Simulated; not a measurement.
A run. Input:

Input:
```yaml
crystal:
  lattice:
    - [-1.5798948725, 1.5798948725, 3.747002223]
    - [1.5798948725, -1.5798948725, 3.747002223]
    - [1.5798948725, 1.5798948725, -3.747002223]
  atoms:
    - { symbol: Be, position: [0.75, 0.25, 0.5] }
    - { symbol: Be, position: [0.25, 0.75, 0.5] }
    - { symbol: Be, position: [0.5, 0.5, 0.0] }
    - { symbol: Ru, position: [0.0, 0.0, 0.0] }
kpoints:
  mp_grid: { grid: [18, 18, 18] }
  band_path:
    path:
      - [[0.0, 0.0, 0.0], [0.0, 0.0, 0.5], [0.25, 0.25, 0.25], [0.0, 0.5, 0.0], [0.0, 0.0, 0.0], [0.5, 0.5, -0.5], [0.2944455706, 0.7055544294, -0.2944455706]]  # Γ-X-P-N-Γ-M-S
      - [[-0.2944455706, 0.2944455706, 0.2944455706], [0.0, 0.0, 0.0]]  # S_0-Γ
      - [[0.0, 0.0, 0.5], [-0.0888911413, 0.0888911413, 0.5]]  # X-R
      - [[0.5, 0.5, -0.0888911413], [0.5, 0.5, -0.5]]  # G-M
    npoints: 12
hamiltonian:
  xc: r2scan
  pseudopotentials: { kind: paw }
scf:
  n_extra_bands: 8
  convergence: { dr2_threshold: 0.0000000001 }
  occupations: { method: gaussian, width: 0.1 }
checkpoint: { write: metal.run }
output:
  forces: true
  stress: true
  eigenvalues: true
  cutoff_correction: 700 eV
  dos:
    e_range: [-15.0, 12.0]
    de: 0.05
    nscf_kmesh: { grid: [28, 28, 28] }
    projected: { site_lists: { cell: [Be, Ru] } }
```

Output (shortened):

```
Pseudopotential: Be, paw, valence charge 2
Pseudopotential: Ru, paw, valence charge 16
Functional definition: r2SCAN
Crystal: 4 atoms, lattice volume = 37.411 Å³
Basis set: ecut = 500 eV, 925 PW (Γ), exchange–correlation on 128×128×128 points (64 copies of the dense FFT grid, shifted against one another)
Bands: 19, of which v1, the nominal top of the filled ones, is band 11 counted from 1 (10 counted from 0)
Symmetry: 16 space group operations
Space group: I4/mmm (ITA 139), of the structure as read, at distance tolerance 3.3e-5 Å
k-points: 480 of 5832
SCF iter   1: F=—  HF=-6172.118483 eV  |F-HF|=—  |Δ(HF+E_count)|=         —  Δρ=1.59e-2  dr2=9.01e-2  dr2_τ=9.74e-2  ethr=1.77e-3  ⟨swp⟩=5.8  Hψ=47708  notcnv=0  defer=47
preconditioner: auto → Kerker (q_TF=auto, 2.497 Å⁻¹)
SCF iter   2: F=—  HF=-6172.135008 eV  |F-HF|=—  |Δ(HF+E_count)|=   1.65e-2  Δρ=7.56e-3  dr2=2.02e-2  dr2_τ=1.38e-3  ethr=4.10e-4  ⟨swp⟩=2.4  Hψ=19651  notcnv=0  defer=1115
SCF iter   3: F=—  HF=-6172.130754 eV  |F-HF|=—  |Δ(HF+E_count)|=   4.25e-3  Δρ=3.17e-3  dr2=5.38e-3  dr2_τ=3.12e-4  ethr=9.19e-5  ⟨swp⟩=1.5  Hψ=10447  notcnv=0  defer=1115
SCF iter   4: F=—  HF=-6172.129246 eV  |F-HF|=—  |Δ(HF+E_count)|=   1.51e-3  Δρ=6.68e-4  dr2=1.04e-4  dr2_τ=8.63e-6  ethr=2.44e-5  ⟨swp⟩=2.4  Hψ=11758  notcnv=0  defer=1115
SCF iter   5: F=—  HF=-6172.129230 eV  |F-HF|=—  |Δ(HF+E_count)|=   1.59e-5  Δρ=1.08e-4  dr2=5.25e-6  dr2_τ=4.53e-7  ethr=4.73e-7  ⟨swp⟩=2.3  Hψ=12208  notcnv=0  defer=1115
SCF iter   6: F=—  HF=-6172.129230 eV  |F-HF|=—  |Δ(HF+E_count)|=   1.27e-7  Δρ=2.48e-5  dr2=1.58e-7  dr2_τ=8.54e-9  ethr=2.39e-8  ⟨swp⟩=2.2  Hψ=11911  notcnv=0  defer=1115
SCF iter   7: F=—  HF=-6172.129230 eV  |F-HF|=—  |Δ(HF+E_count)|=   5.75e-7  Δρ=4.45e-6  dr2=6.42e-9  dr2_τ=2.88e-10  ethr=7.16e-10  ⟨swp⟩=2.3  Hψ=13127  notcnv=0  defer=1115
SCF iter   8: F=—  HF=-6172.129230 eV  |F-HF|=—  |Δ(HF+E_count)|=  9.42e-10  Δρ=1.32e-6  dr2=7.54e-10  dr2_τ=5.06e-11  ethr=2.92e-11  ⟨swp⟩=2.6  Hψ=13378  notcnv=0  defer=1115
SCF iter   9: F=-6172.129230 eV  HF=-6172.129230 eV  |F-HF|=1.82e-12  |Δ(HF+E_count)|=  9.91e-11  Δρ=2.16e-7  dr2=1.59e-11  dr2_τ=2.85e-13  ethr=1.00e-12  ⟨swp⟩=8.4  Hψ=36787  notcnv=0
SCF 1 converged in 9 iterations: F = -6172.129230 eV  dr2 = 1.59e-11
NSCF: frozen V_eff on 112 k-points
NSCF: frozen V_eff on 1639 k-points
SCF converged after 9 iterations
Free energy (F): -6172.129230 eV
Harris-Foulkes:  -6172.129230 eV  (|F-HF|=1.82e-12)
Internal energy: -6172.127734 eV  (E = F + TS)
E sigma→0 (E₀):  -6172.128482 eV
Entropy (-TS):   -0.001495 eV (-0.374 meV/atom)
Estimated correction to a cutoff of 700 eV: -0.002631 eV
Fermi energy:    13.132755 eV
--- Per-component energies (eV) ---
  E_band       = -181.072831
  E_kinetic    = 576.912165
  E_local      = -2035.533883  (includes V_loc(G=0)·N_el)
  E_nonlocal   = 355.663016
  E_hartree    = 734.159041
  E_xc         = -241.968752
  E_vxc        = -335.949253  (∫ρ·V_xc dr)
  E_paw        = -3661.817133  (= ΣΔE_a)
  E_vpaw       = -232.564981  (= ΣTr[D̂ρ^β])
  E_aug_tail   = 0.000091  (compensation charges beyond the density's cutoff)
  E_vtau       = 22.081805  (kinetic-family band-sum trace: ∫τ·v_τ [+ j·A + Jᵃ·Aᵃ] dr)
  E_ewald      = -1899.195242
  E_core_change = -0.347037  (= ΣΔE_core)
  E_smearing   = -0.001495  (= −TS)
  E_closure    = 0.000000  (closes the sum)
  Σ components = -6172.129230   (vs F -6172.129230, Δ=0.00e0)
  [band-id]    e_kinetic+e_local+e_nonlocal+2·e_hartree+e_vxc+e_vpaw+e_augmentation_tail+e_vtau = -181.072958   (vs E_band -181.072831, Δ=-1.27e-4)
--- Forces (eV/Å), atoms counted from 1 ---
  atom   1  Be     0.00000000     0.00000000     0.00000000
  atom   2  Be     0.00000000     0.00000000     0.00000000
  atom   3  Be     0.00000000     0.00000000     0.00000000
  atom   4  Ru     0.00000000     0.00000000     0.00000000
  max |Σ_I F_I| component: 2.78e-17 eV/Å
--- Stress (GPa, compression-positive) ---
       -0.015414       0.000000       0.000000
        0.000000      -0.015414       0.000000
        0.000000       0.000000       0.012441
  P = ⅓ Tr σ = -0.0061 GPa (-0.061 kbar)
--- Band table (eV; the first three rows and the last of 480) ---
  k-point 0: bands = ["-61.7338", "-31.0402", "-31.0402", "-30.7702", "2.7372", "8.7362", "8.9703", "10.3693", "10.3693", "10.7456", "11.6608", "17.7942", "17.7942", "18.9403", "18.9403", "20.3743", "20.4762", "22.6199", "24.5967"]
  k-point 1: bands = ["-61.7333", "-31.0438", "-31.0436", "-30.7694", "2.8289", "8.7644", "9.0189", "9.8376", "10.3032", "11.3916", "11.4553", "17.7571", "17.9451", "18.0242", "18.9352", "20.3561", "21.5309", "22.8331", "24.4932"]
  k-point 2: bands = ["-61.7318", "-31.0542", "-31.0535", "-30.7673", "3.1009", "8.8530", "9.1607", "9.2885", "10.1195", "10.9369", "12.2622", "16.7674", "17.6041", "18.2947", "18.9340", "20.3051", "23.2153", "23.4409", "24.3560"]
  k-point 479: bands = ["-61.7337", "-31.0413", "-31.0413", "-30.7760", "4.9094", "5.3336", "8.8364", "10.9671", "11.6308", "11.6308", "11.7032", "14.0765", "14.0765", "21.8443", "21.8633", "21.8633", "21.8658", "22.9462", "25.1408"]
```

Cost: about 2.5 core-minutes (a rough figure) on shared cores.

The first step of the workflow began from a Materials Project structure, measured or hypothetical; the Crystallography Open Database copy checked does not list it. With Be and Ru taken as one species the structure has a smaller primitive cell, still I4/mmm, so it may be an ordered model of a mixed-site phase. Its standing as an ambient phase is unchecked. The cell was relaxed with r²SCAN under the symmetry of its start; its stability against distortions is not shown here. No spin polarisation was allowed. Spin–orbit coupling is left out wherever it is not named.

Potentials: the later of the program's two PAW sets.

The program is a plane-wave DFT code.
